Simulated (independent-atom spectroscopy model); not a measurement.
X-ray reflectivity of GaN / Sc / B₄C / MgO

Calculated: specular X-ray reflectivity by Parratt recursion with Névot-Croce roughness and Henke factors; no beam divergence or background; θ is the grazing angle of incidence, not 2θ. Photon energy 17479.3 eV; layers from the top.

| layer | density (g/cm³) | thickness (nm) | roughness of its top (nm) |
| --- | --- | --- | --- |
| GaN | 5.35 | 12.8 | 0.97 |
| Sc | 2.88 | 39.4 | 0.23 |
| B₄C | 2.34 | 28.8 | 0.21 |
| MgO | 3.58 | substrate | 0.69 |

(θ (°), log₁₀ R): (0.060, -0.02), (0.070, -0.02), (0.080, -0.03), (0.090, -0.03), (0.100, -0.04), (0.110, -0.05), (0.120, -0.06), (0.130, -0.11), (0.140, -0.30), (0.150, -0.26), (0.160, -0.56), (0.170, -0.61), (0.180, -1.04), (0.190, -1.09), (0.200, -2.11), (0.210, -1.80), (0.220, -3.06), (0.230, -2.08), (0.240, -2.25), (0.250, -1.79), (0.260, -2.16), (0.270, -1.91), (0.280, -1.93), (0.290, -2.26), (0.300, -2.19), (0.310, -2.69), (0.320, -2.51), (0.330, -2.96), (0.340, -3.79), (0.350, -3.50), (0.360, -3.96), (0.370, -3.42), (0.380, -3.36), (0.390, -2.85), (0.400, -3.23), (0.410, -3.07), (0.420, -2.91), (0.430, -3.22), (0.440, -3.12), (0.450, -3.51), (0.460, -3.62), (0.470, -3.46), (0.480, -4.31), (0.490, -5.07), (0.500, -5.14), (0.510, -4.64), (0.520, -4.94), (0.530, -3.83), (0.540, -3.79), (0.550, -4.26), (0.560, -3.82), (0.570, -3.89), (0.580, -3.91), (0.590, -3.87), (0.600, -4.48), (0.610, -4.27), (0.620, -4.16), (0.630, -4.69), (0.640, -4.93), (0.650, -4.91)

The reflectivity stays below one half from 0.16° on. Away from its ends the grid shows 18 minima deeper than 0.02 in log₁₀ R, and log₁₀ R is -4.9 at 0.65°. Above the critical angle this step would barely resolve the fastest fringes.
